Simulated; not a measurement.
**AlGa and its competing phases**

Level of theory: DFT PBE, scalar-relativistic, plane waves, PAW. All cells share a 420 eV cutoff and Γ-centred k meshes spaced at most about 0.3 Å⁻¹ (about 0.25 or finer for metals, 2π included). No spin polarisation.

The zero of energy is the elements' standard structures at the same level; no fitted shifts are applied.

These are static total energies at zero pressure.

The only competitors are the elements: no database compound of this system was among the rivals.

The candidate was reached from: CoSb type (P6_3/mmc).

```yaml
crystal:
  lattice:
    - [4.13324, 0.00000, 0.00000]
    - [-2.06662, 3.57949, 0.00000]
    - [0.00000, 0.00000, 5.33327]
  atoms:
    - { symbol: Al, position: [0.00000, 0.00000, 0.00000] }
    - { symbol: Al, position: [0.00000, 0.00000, 0.50000] }
    - { symbol: Ga, position: [0.33333, 0.66667, 0.25000] }
    - { symbol: Ga, position: [0.66667, 0.33333, 0.75000] }
```

Q: Is it stable, and against what?

A: Not stable. Its formation energy is 0.092 eV/atom. The lowest competing mixture at this composition is this:

```tsv
phase	space group	source	share of atoms	ΔE_f (eV/atom)
Al	-	element	0.5000	0.000
Ga	-	element	0.5000	-0.0013
```

The lowest database cell of Ga (-0.0013) lies slightly below the reference, hence the non-zero entry.

The mixture lies at -0.001 eV/atom, and the candidate lies 93 meV/atom above it. The candidate matches no cell in the subsets of the Crystallography Open Database and the Materials Project at hand. Checks: imaginary modes on a 2×2×1 q mesh (to 47i cm⁻¹). So it is a saddle point, neither stable nor metastable. It has the nickel arsenide type.
